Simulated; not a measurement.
Band gap from LDA minus that from PBE (eV), each on its own relaxed cell (plane waves, PAW; no spin–orbit coupling, no Hubbard U), by class (classes overlap):

| class | phases | mean | median | mean absolute | 10th percentile | 90th percentile | share above zero (%) |
|---|---|---|---|---|---|---|---|
| oxides of main-group metals | 17 | 0.08 | 0.06 | 0.35 | -0.34 | 0.52 | 53 |
| transition-metal oxides | 13 | -0.04 | -0.04 | 0.05 | -0.08 | 0.01 | 15 |
| halides | 54 | -0.17 | -0.12 | 0.33 | -0.64 | 0.25 | 43 |
| sulfides, selenides and tellurides | 58 | -0.24 | -0.18 | 0.26 | -0.67 | 0.04 | 16 |
| nitrides | 14 | -0.01 | -0.11 | 0.26 | -0.34 | 0.41 | 36 |
| layered and molecular crystals | 36 | -0.50 | -0.52 | 0.50 | -0.77 | -0.17 | 3 |
| crystals with elements from indium on | 81 | -0.25 | -0.17 | 0.31 | -0.67 | 0.12 | 22 |
| all crystals | 181 | -0.14 | -0.08 | 0.27 | -0.59 | 0.26 | 30 |

Some cases that may be named, with their rank among the 181 from the lowest: HgS, P3_221 (Hg on 3a, S on 3b) -0.85 eV (rank 2); SiSe2, Ibam (Se on 8j, Si on 4a) -0.85 eV (rank 3); HfO2, fluorite -0.08 eV (rank 88); BN, zinc blende -0.07 eV (rank 93); SiO2, rutile 0.77 eV (rank 180); LiF, rock salt 0.87 eV (rank 181).

The phases are those computed here (of each formula those with measured values and the lowest at some level), not a balanced benchmark, and neither functional is the truth. Pairs that end in unlike spin orders or unlike minima (c/a over 6 % apart, 30 % for weakly bound crystals), magnets with 4f shells, solids of gases and phases set aside for tests are left out.

1 hold 4f electrons in the valence, where a lower state may exist. 41 are weakly bound layers, chains or molecules. 12 relaxed far from the usual cell at some level.

Not the usual ambient phase: HfO2, fluorite; BN, zinc blende (the usual form is hexagonal); SiO2, rutile. Relaxed far from the usual cell of the phase: HgS, P3_221 (Hg on 3a, S on 3b) with PBE; SiSe2, Ibam (Se on 8j, Si on 4a) with PBE. Weakly bound layers, chains or molecules computed without a dispersion correction, so cells and soft constants are ill determined: HgS, P3_221 (Hg on 3a, S on 3b) with LDA; HgS, P3_221 (Hg on 3a, S on 3b) with PBE; SiSe2, Ibam (Se on 8j, Si on 4a) with LDA; SiSe2, Ibam (Se on 8j, Si on 4a) with PBE. Unstable at this level: HfO2, fluorite with LDA; HfO2, fluorite with PBE. All cells were relaxed under the symmetry of their starts (and spin orders); stability against distortions was not tested throughout. Named crystals with no word on spin ran without spin polarisation. Spin–orbit coupling is left out wherever it is not named.

Potentials: the later of the program's two PAW sets.

The program is a plane-wave DFT code.
